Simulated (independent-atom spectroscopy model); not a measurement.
# Sr₄Mn₂Cu₃S₄O₄: X-ray fluorescence

Material: Sr₄Mn₂Cu₃S₄O₄, density 4.96 g/cm³ (from a DFT-relaxed cell). Calculated with the Sherman equation for a thick sample under monochromatic light: primary fluorescence only, ideal detector. Only a fixed set of main lines is modelled (Kα, Kβ; from Sc Lℓ, Lη, Lα, Lβ1-4,6,15, Lγ1-3; from Gd Mα and Mβ, which are rough), and Siegbahn partners within 80 eV are merged at their weighted mean. Lines under 1 keV or 0.3 % are left out.

Conditions: 59.54 keV photons, incidence 45°, take-off 45° from the surface.

```
energy (keV)  assignment  relative intensity  depth (μm)
       5.895    Mn Kα1,2                 1.0         7.7
       8.041    Cu Kα1,2                 6.6          13
       8.905    Cu Kβ1,3                 1.2          17
      14.142    Sr Kα1,2               100.0          34
      15.832    Sr Kβ1,3                21.2          45
      16.085      Sr Kβ2                 2.8          47
```

The depth is the 1/e sampling depth of each line in this geometry.

No peak is listed for S, O: its lines are not excited, lie outside the range or fall under the cut.
